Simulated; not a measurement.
ScOF, in the lowest among the structures calculated here: P2₁/c (No. 14), mP12; a = 5.1536 Å, b = 5.1245 Å, c = 5.2132 Å, α = 90.00°, β = 99.99°, γ = 90.00°; Sc 4e (0.692, 0.472, 0.288); O 4e (0.456, 0.246, 0.488); F 4e (0.057, 0.673, 0.341). All values below come from PBEsol (plane waves to 420 eV, PAW, scalar-relativistic). Element references, the lowest calculated here: Sc (P6₃/mmc), O (C2/m, ferromagnetic, forced by one molecule a cell; α-O2 is antiferromagnetic), F (R-3m, a generated molecular cell); gases are represented by their molecular solids.

Estimate the formation energy of this P2₁/c form of ScOF from the elements that PBEsol returns for this input.

-3.82 eV/atom.

Static energies, no anion corrections, no zero-point energy. Values are rounded to 0.01 eV/atom. The compounds carry no spin polarisation.
